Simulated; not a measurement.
**From formation energies to a reaction energy: Sn2F**

Theory: DFT PBE, scalar-relativistic, plane waves, PAW. All cells share a 420 eV cutoff and Γ-centred k meshes spaced at most about 0.3 Å⁻¹ (about 0.25 or finer for metals, 2π included). No spin polarisation.

Energies over the elements count from the elements' standard structures at the same level (F₂ as a molecule), with no fitted energy shifts. The references include grey tin.

All energies are static (0 K, no zero-point motion). In Sn2F P6/mmm an odd number of electrons in the primitive cell allows no gap without spin; a larger cell or a magnetic state could open one.

A trial structure of Sn2F (reached from: EuGa2 type (P6/mmm); relaxed: space group P6/mmm (No. 191), a = 4.933 Å, c = 3.150 Å) has a formation energy of -0.600 eV/atom. At its composition the lowest mixture among the elements and 4 reference phases computed alike (others may be missing) consists of these:

```json
{"phase": "Sn (solid)", "source": "element", "ΔE_f (eV/atom)": "0.000"}
{"phase": "SnF2 (P2_12_12_1)", "source": "COD", "ΔE_f (eV/atom)": "-2.266"}
```

Task: Write the balanced decomposition and find its energy per atom, per formula unit and per mole of formula units.

Result: Balancing Sn and F gives 2 Sn2F → 3 Sn + SnF2. The left side holds 6 atoms, and the products take 3/6 (Sn) and 3/6 (SnF2) of them. The mixture therefore lies at 3/6 × (0.000) + 3/6 × (-2.266) = -1.133 eV/atom. The reaction energy is -1.133 − (-0.600) = -0.533 eV/atom. Times 3 atoms that is -1.599 eV per Sn2F, and times 96.485 it is -154 kJ per mole of Sn2F. Decomposition is downhill, so the trial structure is unstable against this mixture.
